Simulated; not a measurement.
**SeBr: settings compared**

Run with:

```bash
dft run input.yaml --threads 1 --pin off --max-ram 2560MiB --backend cpu --events-out ev --progress --plain --runs-dir out
```

The input file (plane waves):

```yaml
crystal:
  lattice:
    - [-14.142877, 0.0, 0.0]
    - [0.0, -3.389707, 2.668439]
    - [0.0, 3.389707, 2.668439]
  atoms:
    - { symbol: Br, position: [0.83361, 0.9389, 0.0611] }
    - { symbol: Br, position: [0.16639, 0.0611, 0.9389] }
    - { symbol: Br, position: [0.66639, 0.4389, 0.5611] }
    - { symbol: Br, position: [0.33361, 0.5611, 0.4389] }
    - { symbol: Se, position: [0.94816, 0.1849, 0.4403] }
    - { symbol: Se, position: [0.05184, 0.4403, 0.1849] }
    - { symbol: Se, position: [0.55184, 0.6849, 0.9403] }
    - { symbol: Se, position: [0.44816, 0.9403, 0.6849] }
  symmetry: { tolerance: 0.0003 }
kpoints:
  mp_grid: { grid: [2, 4, 4], shift: [0, 0, 0] }
magnetization:
  spin_polarized: false
scf:
  occupations: { method: fermi_dirac }
hamiltonian:
  pseudopotentials: { kind: paw }
  xc: pbe
basis:
  ecutwfc: 420
output:
  forces: true
  stress: true
  eigenvalues: true
```

Origin of the cell: a database entry, scaled a little.

The smearing width isn't typed, so it takes its default of 0.1 eV.

Output of this run (shortened):

```
SCF iter   1: F=—  HF=-33009.599708 eV  Δρ=1.40e-3  dr2=2.98e-3
SCF iter   2: F=—  HF=-33009.603033 eV  Δρ=7.33e-4  dr2=9.11e-4
SCF iter   3: F=—  HF=-33009.603918 eV  Δρ=2.29e-4  dr2=9.75e-5
SCF iter   4: F=—  HF=-33009.603998 eV  Δρ=7.17e-5  dr2=1.41e-5
SCF iter   5: F=—  HF=-33009.604009 eV  Δρ=2.04e-5  dr2=2.28e-6
SCF iter   6: F=—  HF=-33009.604010 eV  Δρ=7.91e-6  dr2=2.30e-7
SCF iter   7: F=-33009.604010 eV  HF=-33009.604010 eV  Δρ=1.76e-6  dr2=1.78e-8
SCF 1 converged in 7 iterations: F = -33009.604010 eV  dr2 = 1.78e-8
SCF converged after 7 iterations
Free energy (F): -33009.604010 eV
Harris-Foulkes:  -33009.604010 eV  (|F-HF|=9.71e-9)
Internal energy: -33009.603640 eV  (E = F + TS)
E sigma→0 (E₀):  -33009.603825 eV
Entropy (-TS):   -0.000370 eV (-0.046 meV/atom)
Fermi energy:    4.273247 eV
--- Per-component energies (eV) ---
  E_band       = -1901.182169
  E_kinetic    = 997.399602
  E_local      = -14010.679848  (includes V_loc(G=0)·N_el)
  E_nonlocal   = -2094.171624
  E_hartree    = 6591.386755
  E_xc         = -1467.423056
  E_vxc        = -797.116215  (∫ρ·V_xc dr)
  E_paw        = -16636.681006  (= ΣΔE_a)
  E_vpaw       = 820.603052  (= ΣTr[D̂ρ^β])
  E_aug_tail   = -0.002370  (compensation charges beyond the density's cutoff)
  E_ewald      = -6389.432093
  E_smearing   = -0.000370  (= −TS)
  Σ components = -33009.604010   (vs F -33009.604010, Δ=0.00e0)
--- Forces (eV/Å), atoms counted from 1 ---
  atom   1  Br     0.364263    -0.056903    -0.293206
  atom   2  Br    -0.364263     0.056903    -0.293206
  atom   3  Br    -0.364263    -0.056903    -0.293206
  atom   4  Br     0.364263     0.056903    -0.293206
  atom   5  Se    -0.200822     0.168538     0.293211
  atom   6  Se     0.200822    -0.168538     0.293211
  atom   7  Se     0.200822     0.168538     0.293211
  atom   8  Se    -0.200822    -0.168538     0.293211
  max |Σ_I F_I| component: 2.23e-5 eV/Å
--- Stress (GPa, compression-positive) ---
        2.822320       0.000000       0.000000
        0.000000       1.282508       0.000000
        0.000000       0.000000       1.820068
  P = ⅓ Tr σ = 1.9750 GPa (19.750 kbar)
```

The same input was run again with these changes:

1. `scf.algorithm` default → density_mixing; `basis.ecutwfc` 420 → "800 eV"
2. `scf.convergence.dr2_threshold` default → 1.0e-08; `scf.mixing.preconditioner` default → resta
3. `kpoints.mp_grid.grid` [2, 4, 4] → [2, 3, 3]
4. `scf.occupations` { method: fermi_dirac } → { method: fermi_dirac, width: 2.0 }; `scf.max_iter` default → 60

```tsv
run	end	SCF iterations	P (GPa)	max force component (eV/Å)	moment (μB)	ΔE(σ→0) (meV/atom)
base	converged	7	1.97	0.364	–	0
1	converged	7	1.97	0.364	–	-0.73
2	converged	8	1.97	0.364	–	0.00
3	converged	7	1.95	0.366	–	-0.40
4	converged	8	14.98	3.454	–	258.88
```

Energies are compared only where functional, datasets, charge and starting cell are the same.

Not properties of the system: run 4 (a smearing of electronvolts).


The base run ran for 15 s on 1 thread of Arm Neoverse V1 (shared host), peak memory 0.46 GiB, from the program's own first density.
